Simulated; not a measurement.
EuSn:
```
CELL_PARAMETERS angstrom
      2.45186    -5.91536     0.00000
      2.45186     5.91536     0.00000
      0.00000     0.00000     4.44491
ATOMIC_POSITIONS crystal
  Eu 0.86474 0.13526 0.25000
  Eu 0.13526 0.86474 0.75000
  Sn 0.41859 0.58141 0.75000
  Sn 0.58141 0.41859 0.25000
```
The run started spin-polarised and ended ferromagnetic.

Relaxed with r²SCAN. Special points in fractions of this cell's reciprocal vectors: Γ (0.000, 0.000, 0.000); Y (-0.500, 0.500, 0.000); C0 (-0.293, 0.707, 0.000); Σ0 (0.293, 0.293, 0.000); Z (0.000, 0.000, 0.500); A0 (0.293, 0.293, 0.500); E0 (-0.293, 0.707, 0.500); T (-0.500, 0.500, 0.500); S (0.000, 0.500, 0.000); R (0.000, 0.500, 0.500).

Question: List the band energies nearest the Fermi level at these points for r²SCAN (plane waves, PAW).

Answer: In eV from the Fermi level; about four levels below and three above (degenerate sets whole), none deeper than 8.9 eV; points with the same levels are listed once.

```csv
k,below,above
Γ ↑,-0.27 -0.21 -0.21 -0.06,0.76 0.92 1.79
Y ↑,-0.27 -0.21 -0.10 -0.02,0.10 1.66 2.19
C0 ↑,-0.29 -0.29 -0.27 -0.22 -0.18,0.94 1.11 1.55
Z ↑,-0.27 -0.27 -0.27 -0.27 -0.18 -0.18,2.66 2.66 3.93 3.93
A0 ↑,-0.28 -0.28 -0.25 -0.25,0.36 0.36 2.52 2.52
T ↑,-0.25 -0.25 -0.14 -0.14,0.58 0.58 2.33 2.33
S ↑,-0.29 -0.29 -0.25 -0.24 -0.17,0.75 1.49 1.78
R ↑,-0.25 -0.25 -0.02 -0.02,3.10 3.10 3.54 3.54
Γ ↓,-5.77 -1.89 -1.42 -0.98,0.36 1.00 1.71
Y ↓,-6.20 -1.22 -1.11 -1.11,0.19 0.63 1.85
C0 ↓,-3.27 -1.56 -1.23 -1.16,1.38 1.53 2.21
Z ↓,-2.28 -2.28 -1.15 -1.15,0.34 0.34 3.50 3.50
A0 ↓,-2.50 -2.50 -1.22 -1.22,1.20 1.20 2.98 2.98
T ↓,-3.12 -3.12 -0.86 -0.86,1.33 1.33 3.11 3.11
S ↓,-3.23 -1.85 -1.57 -0.99,1.41 1.76 2.48
R ↓,-2.30 -2.30 -1.27 -1.27,0.85 0.85 3.87 3.87
```

Space group Cmcm. The first step of the workflow began from a Materials Project structure, measured or hypothetical; the Crystallography Open Database copy checked does not list it. Whether it is the stable phase at ambient conditions was not checked. The r²SCAN relaxation kept the symmetry of its start; its stability against distortions is not shown here. The final state is ferromagnetic, chosen from 2 collinear starts compared on coarse meshes (ties went to the first, and starts can fall back to one state), not a proven ground state. Caveat: open 4f shells can settle in a state that is not the lowest. Other orbital occupations within this spin state were not tried. No Hubbard U is applied. Spin–orbit coupling is left out wherever it is not named.

Potentials: the later of the program's two PAW sets.
